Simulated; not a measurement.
B$_{6}$P:
```cif
data_B36P6
_chemical_formula_sum 'B36 P6'
_space_group_name_H-M_alt 'R-3m :H'
_space_group_IT_number 166
_space_group_name_Hall '-R 3 2"'
_cell_length_a 5.96944
_cell_length_b 5.96944
_cell_length_c 11.78854
_cell_angle_alpha 90.000
_cell_angle_beta 90.000
_cell_angle_gamma 120.000
loop_
_atom_site_label
_atom_site_type_symbol
_atom_site_symmetry_multiplicity
_atom_site_Wyckoff_symbol
_atom_site_fract_x
_atom_site_fract_y
_atom_site_fract_z
_atom_site_occupancy
B1 B 18 h 0.15543 0.31086 0.02840 1
B2 B 18 h 0.20866 0.10433 0.11757 1
P1 P 6 c 0.00000 0.00000 0.40505 1
```
(The calculation used a cell of 14 atoms; values per cell refer to that cell.)

Relaxed at zero pressure with PBEsol (plane waves, PAW).

The volume is raised by 6 % and shape and atoms relax at that volume. What pressure results, and how do the axes share the change?

-10.7 GPa; a 1.8 %, b 1.8 %, c 2.3 %; the energy rises by 18 meV/atom.

The gap sampled on the k-mesh is 2.40 eV before. And after?

2.39 eV.

Give the new structure.


Space group R-3m, hexagonal axes (No. 166); a = 6.078 Å, b = 6.078 Å, c = 12.055 Å, α = 90.00°, β = 90.00°, γ = 120.00°

```
atom  site  symmetry       x       y       z
----  ----  --------  ------  ------  ------
B      18h        .m  0.1549  0.3098  0.0284
B      18h        .m  0.2092  0.1046  0.1167
P       6c        3m  0.0000  0.0000  0.4051
```

The phase is kept; no other phase was compared at this pressure.

The first step of the workflow began from a Materials Project structure, measured or hypothetical; the Crystallography Open Database copy checked does not list it. Its standing as an ambient phase is unchecked. The PBEsol relaxation kept the symmetry of its start; whether a distortion lowers the energy is not shown.

Potentials: the earlier of the program's two PAW sets. The files were generated under PBE; for other functionals the program regenerates the frozen cores, and for LDA and PBEsol the local potential too.
